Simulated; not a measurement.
# Nb2O5, first-principles data

Nb2O5:
```yaml
crystal:
  lattice:
    - [14.37609, 1.89978, 0.00000]
    - [-14.37609, 1.89978, 0.00000]
    - [-10.17778, 0.00000, 14.49529]
  atoms:
    - { symbol: Nb, position: [0.93865, 0.06135, 0.89844] }
    - { symbol: Nb, position: [0.06135, 0.93865, 0.10156] }
    - { symbol: Nb, position: [0.34165, 0.65835, 0.89941] }
    - { symbol: Nb, position: [0.65835, 0.34165, 0.10059] }
    - { symbol: Nb, position: [0.20782, 0.79218, 0.90206] }
    - { symbol: Nb, position: [0.79218, 0.20782, 0.09794] }
    - { symbol: Nb, position: [0.07507, 0.92493, 0.90237] }
    - { symbol: Nb, position: [0.92493, 0.07507, 0.09763] }
    - { symbol: Nb, position: [0.97963, 0.02037, 0.62917] }
    - { symbol: Nb, position: [0.02037, 0.97963, 0.37083] }
    - { symbol: Nb, position: [0.84513, 0.15487, 0.62852] }
    - { symbol: Nb, position: [0.15487, 0.84513, 0.37148] }
    - { symbol: Nb, position: [0.24760, 0.75240, 0.63259] }
    - { symbol: Nb, position: [0.75240, 0.24760, 0.36741] }
    - { symbol: Nb, position: [0.11215, 0.88785, 0.63324] }
    - { symbol: Nb, position: [0.88785, 0.11215, 0.36676] }
    - { symbol: O, position: [0.42548, 0.57452, 0.91135] }
    - { symbol: O, position: [0.57452, 0.42548, 0.08865] }
    - { symbol: O, position: [0.87015, 0.12985, 0.92585] }
    - { symbol: O, position: [0.12985, 0.87015, 0.07415] }
    - { symbol: O, position: [0.72657, 0.27343, 0.93852] }
    - { symbol: O, position: [0.27343, 0.72657, 0.06148] }
    - { symbol: O, position: [0.58857, 0.41143, 0.94483] }
    - { symbol: O, position: [0.41143, 0.58857, 0.05517] }
    - { symbol: O, position: [0.48078, 0.51922, 0.64715] }
    - { symbol: O, position: [0.51922, 0.48078, 0.35285] }
    - { symbol: O, position: [0.33111, 0.66889, 0.64038] }
    - { symbol: O, position: [0.66889, 0.33111, 0.35962] }
    - { symbol: O, position: [0.77003, 0.22997, 0.64187] }
    - { symbol: O, position: [0.22997, 0.77003, 0.35813] }
    - { symbol: O, position: [0.62361, 0.37639, 0.64431] }
    - { symbol: O, position: [0.37639, 0.62361, 0.35569] }
    - { symbol: O, position: [0.28546, 0.71454, 0.91474] }
    - { symbol: O, position: [0.71454, 0.28546, 0.08526] }
    - { symbol: O, position: [0.14471, 0.85529, 0.91324] }
    - { symbol: O, position: [0.85529, 0.14471, 0.08676] }
    - { symbol: O, position: [0.01497, 0.98503, 0.94024] }
    - { symbol: O, position: [0.98503, 0.01497, 0.05976] }
    - { symbol: O, position: [0.89804, 0.10196, 0.77617] }
    - { symbol: O, position: [0.10196, 0.89804, 0.22383] }
    - { symbol: O, position: [0.30415, 0.69585, 0.77641] }
    - { symbol: O, position: [0.69585, 0.30415, 0.22359] }
    - { symbol: O, position: [0.16893, 0.83107, 0.78023] }
    - { symbol: O, position: [0.83107, 0.16893, 0.21977] }
    - { symbol: O, position: [0.02456, 0.97544, 0.78285] }
    - { symbol: O, position: [0.97544, 0.02456, 0.21715] }
    - { symbol: O, position: [0.90812, 0.09188, 0.63128] }
    - { symbol: O, position: [0.09188, 0.90812, 0.36872] }
    - { symbol: O, position: [0.18749, 0.81251, 0.63714] }
    - { symbol: O, position: [0.81251, 0.18749, 0.36286] }
    - { symbol: O, position: [0.05214, 0.94786, 0.64809] }
    - { symbol: O, position: [0.94786, 0.05214, 0.35191] }
    - { symbol: O, position: [0.93476, 0.06524, 0.49956] }
    - { symbol: O, position: [0.06524, 0.93476, 0.50044] }
    - { symbol: O, position: [0.79184, 0.20816, 0.49878] }
    - { symbol: O, position: [0.20816, 0.79184, 0.50122] }
```

Space group C2/m (No. 12); conventional cell a = 28.752 Å, b = 3.800 Å, c = 17.712 Å, α = γ = 90.00°, β = 125.07°.

Method: DFT-r²SCAN with PAW potentials. The cell and atoms are relaxed at this level. Other levels are named where they apply.

### Cell and energy

- Volume per atom: 14.14 Å³
- Density: 4.46 g/cm³
- Formation energy from the elements (no fitted shifts): -2.85 eV/atom

### Electronic structure

- Band gap = 2.16 eV (indirect)
- Valence-band maximum = at V2 (k = 0.000, 0.500, 0.000 in fractions of the reciprocal vectors)
- Conduction-band minimum = at Γ
- Smallest direct gap on the standard path = 2.59 eV
- Electron effective mass = 0.39, 0.91, 1.4 mₑ (principal values)

The first step of the workflow began from a Materials Project structure, measured or hypothetical; the Crystallography Open Database copy checked does not list it. COD files the formula under space group No. 3, 15, 139. Whether it is the stable phase at ambient conditions was not checked. The r²SCAN relaxation kept the symmetry of its start; its stability against distortions is not shown here. The run is not spin-polarised. The references are the lowest solids computed at this level, not always the standard phases (solids in place of the gases). Scalar-relativistic: spin–orbit coupling is off unless named, which matters more the heavier the elements.

Potentials: the earlier of the program's two PAW sets. The files were generated under PBE; for other functionals the program regenerates the frozen cores, and for LDA and PBEsol the local potential too.
